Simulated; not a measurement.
Relaxed-ion elastic tensor of Sn in space group Im-3m (No. 229; Sn on 12d) in GPa (Voigt order), DFT-PBEsol with PAW potentials; density 4.50 g/cm³, 43.76 Å³ per atom.

```
52.2  21.4  21.4   0.0   0.0   0.0
21.4  52.2  21.4   0.0   0.0   0.0
21.4  21.4  52.2   0.0   0.0   0.0
 0.0   0.0   0.0  11.6   0.0   0.0
 0.0   0.0   0.0   0.0  11.6   0.0
 0.0   0.0   0.0   0.0   0.0  11.6
```

Task: Is the crystal mechanically stable?

Result: Yes: the smallest eigenvalue of C is 11.6 GPa.

Task: Work out the Voigt, Reuss and Hill averages.

Result: K_V = 31.6, K_R = 31.6, K_H = 31.6; G_V = 13.1, G_R = 12.8, G_H = 13.0 GPa.

Task: Give Young's modulus, Poisson's ratio, Pugh's ratio and the universal anisotropy index.

Result: E = 9KG/(3K + G) = 34.2 GPa; ν = 0.32; K/G = 2.44 (ductile by the Pugh limit of 1.75); A_U = 5G_V/G_R + K_V/K_R − 6 = 0.10.

Task: Estimate the sound speeds and the Debye temperature.

Result: v_l = √((K + 4G/3)/ρ) = 3300 m/s, v_t = √(G/ρ) = 1700 m/s, mean 1900 m/s; Θ = (h/k)(3n/4πV)^(1/3) v_m = 160 K.

Task: Give the Zener ratio and Young's modulus along [100], [110] and [111].

Result: A = 2C44/(C11 − C12) = 0.75; 1/E = S11 − 2(S11 − S12 − S44/2)Γ with Γ = 0, 1/4, 1/3 gives 39.7, 32.7, 30.9 GPa.

Task: Solve the Christoffel equation for the three sound speeds along [100], [110], [111].

Result: Eigenvalues of C_ijkl n_j n_l equal ρv². In km/s, slowest first: [100] 1.60, 1.60, 3.40; [110] 1.60, 1.85, 3.28; [111] 1.77, 1.77, 3.23.

The start of the workflow was typed in or built on a structure type; the Crystallography Open Database copy checked does not list it. It is not the phase usual at ambient conditions (space group No. 141). The cell was relaxed with PBEsol under the symmetry of its start; whether a distortion lowers the energy is not shown. The volume moved by 32 % from the start of the relaxation. As this level gives no gap, shear constants depend on the k-mesh and smearing (Fermi–Dirac, 0.1 eV here). Scalar-relativistic: spin–orbit coupling is off unless named, which matters more the heavier the elements.

Potentials: the earlier of the program's two PAW sets. The files were generated under PBE; for other functionals the program regenerates the frozen cores, and for LDA and PBEsol the local potential too.
